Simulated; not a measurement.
TiC in space group Pm-3m (No. 221; Ti on 3c, C on 3d) under volume change, PBEsol (plane waves, PAW), scaled uniformly.

| V (Å³/atom) | E − E(relaxed) (meV/atom) | P (GPa) |
|---|---|---|
| 11.347 | 66.2 | 20.40 |
| 11.722 | 28.0 | 12.57 |
| 12.096 | 6.7 | 5.84 |
| 12.470 | 0.0 | 0.01 |
| 12.844 | 6.0 | -5.04 |
| 13.218 | 23.0 | -9.39 |
| 13.592 | 49.4 | -13.15 |

Q: What does a third-order Birch–Murnaghan fit give for V₀, B₀ and B′?

A: V₀ = 12.47 Å³/atom, B₀ = 180 GPa, B′ = 3.9.

The start of the workflow was typed in or built on a structure type; neither database checked (COD, Materials Project) lists it. It is not the phase usual at ambient conditions (space group No. 225). The PBEsol relaxation kept the symmetry of its start; whether a distortion lowers the energy is not shown. The run is not spin-polarised. Its formation energy is positive at this level, so the cell may be metastable or incomplete.

Potentials: the earlier of the program's two PAW sets. The files were generated under PBE; for other functionals the program regenerates the frozen cores, and for LDA and PBEsol the local potential too.
